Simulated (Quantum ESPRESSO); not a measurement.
Quadrupole interaction in Al2CdS4

```xyz
14
Lattice="0.0000 5.1390 5.1390 5.1390 0.0000 5.1390 5.1390 5.1390 0.0000" Properties=species:S:1:pos:R:3 pbc="T T T"
Al     1.2847     1.2847     1.2847
Al     1.2847     3.8542     3.8542
Al     3.8542     3.8542     1.2847
Al     3.8542     1.2847     3.8542
Cd     7.7085     7.7085     7.7085
Cd     5.1390     5.1390     5.1390
S      6.5724     6.5724     3.7055
S      6.2750     9.1419     6.2750
S      3.7055     3.7055     3.7055
S      9.1419     6.2750     6.2750
S      6.5724     3.7055     6.5724
S      6.2750     6.2750     9.1419
S      3.7055     6.5724     6.5724
S      9.1419     9.1419     9.1419
```
Geometry: a computed entry of the Materials Project; it was not checked against measured cells. It is Al2CdS4 in Fd-3m; whether this form has been observed was not checked. Stability against distortions was not tested.

Convention: |Vzz| is the largest principal value, η_Q = (Vxx − Vyy)/Vzz, |C_Q| = |eQVzz/h|. Cores are frozen. Against all-electron runs on small test molecules, this scheme's |Vzz| missed by −7 % on Al, −3 % on S.

Quadrupole moments taken as inputs (sizes, barn, from the tables of PySCF and pymatgen): ²⁷Al 0.1466, ³³S 0.0678.

What do the calculations give at each independent site (field gradients by the PAW reconstruction of the field gradient on a scalar-relativistic PBE ground state (a modified build of Quantum ESPRESSO, JTH datasets), 20 Ha, k-mesh 4×4×4 through Γ)?


```json
[
 {"site": "Al (atoms 1, 2, 3, 4)", "site symmetry": "-3m", "Vzz (10²¹ V/m²)": "-0.49", "η_Q": "0.00", "∣C_Q∣ (MHz)": "1.72 (²⁷Al)"},
 {"site": "Cd (atoms 5, 6)", "site symmetry": "-43m", "Vzz (10²¹ V/m²)": "0", "η_Q": "–", "∣C_Q∣ (MHz)": "–"},
 {"site": "S (atoms 7, 8, 9, 10, 11, 12, …)", "site symmetry": "3m", "Vzz (10²¹ V/m²)": "1.23", "η_Q": "0.00", "∣C_Q∣ (MHz)": "2.02 (³³S)"}
]
```
